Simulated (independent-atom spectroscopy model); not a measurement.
Simulated microprobe data: single-scattering Monte Carlo (8000 tracks, Dirac elastic cross sections, Joy-Luo stopping), k-ratios against notional pure-element standards, absorption on the way out, no fluorescence or Coster-Kronig feeding. H to Be give no line.

Q: At 15 keV and take-off angle 40° a compound of density 5.181 g/cm³ gives the k-ratios Ca Kα 0.144, Mn Kα 0.369, Ge Lα 0.322. It holds only these elements. What is its simplest formula?

A: The composition follows by iterating the matrix correction: CaMn₂Ge₂, with mass fractions Ca 13.6 %, Mn 37.2 %, Ge 49.2 %. The matrix corrections, mass fraction over k-ratio, are Ca 0.94, Mn 1.01, Ge 1.53; the escaping fractions of the generated X-rays are Ca 0.91, Mn 0.97, Ge 0.49.

Run: 0.83 s of CPU time on 1 thread of Intel(R) Xeon(R) Processor @ 2.60GHz (shared host), peak memory 0.87 GiB. The time includes the standards where they had not yet been cached.
